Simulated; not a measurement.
Relaxed candidate structures of Ge:

A. Fd-3m, origin choice 1 (No. 227), cF8, diamond type; a = b = c = 5.673 Å, α = β = γ = 90.00°; Ge 8a (0.000, 0.000, 0.000)

B. Pm-3m (No. 221), cP4; a = b = c = 5.010 Å, α = β = γ = 90.00°; Ge 3d (0.000, 0.000, 0.500); Ge 1a (0.000, 0.000, 0.000)

C. Pm-3m (No. 221), cP1, AFLOW prototype A_cP1_221_a (A_h); a = 2.679 Å, b = 2.679 Å, c = 2.679 Å, α = 90.00°, β = 90.00°, γ = 90.00°; Ge 1b (0.500, 0.500, 0.500)

D. R-3m, hexagonal axes (No. 166), hR2; a = b = 2.8958 Å, c = 15.7317 Å, α = β = 90.00°, γ = 120.00°; Ge 6c (0.000, 0.000, 0.087)

E. P6₃/mmc (No. 194), hP4, AFLOW prototype A_hP4_194_ac (A3', as in La); a = b = 2.9343 Å, c = 10.1617 Å, α = β = 90.00°, γ = 120.00°; Ge 2a (0.000, 0.000, 0.000); Ge 2c (0.333, 0.667, 0.250)

F. Ia-3 (No. 206), cI16, AFLOW prototype A_cI16_206_c (as in Si); a = 6.965 Å, b = 6.965 Å, c = 6.965 Å, α = 90.00°, β = 90.00°, γ = 90.00°; Ge 16c (0.149, 0.149, 0.149)

Question: Order them by energy per atom (lowest first) at the level r2SCAN (plane waves to 500 eV, PAW, scalar-relativistic).

Answer: A (reference, the lowest among the structures calculated here), F (+0.17 eV/atom), C (+0.36 eV/atom), D (+0.55 eV/atom), E (+0.59 eV/atom), B (+1.22 eV/atom)

Question: Which candidates are metallic at this level, and what gaps do the others have?

Answer: No gap: B, C, D, E, F. A: 0.37 eV (no spin-orbit coupling).

Probably no minimum, since a slightly shaken restart fell lower: P6₃/mmc, hP4, AFLOW prototype A_hP4_194_ac (A3', as in La) (by 0.23 eV/atom, to Pm-3m).  1 generated cell of layers, chains or molecules, poorly bound without dispersion, is left out. Each run could gain symmetry but not lose that of its start, so entries can be saddle points. From databases, or of a type measured for this composition: Fd-3m, cF8, diamond type; the others are generated cells (placed on structure types, drawn at random, substituted or restacked) that were not matched to a known phase here. Energies are at zero temperature and pressure, without zero-point motion. The runs use different k-meshes, so differences are rounded accordingly. No spin polarisation in the result.
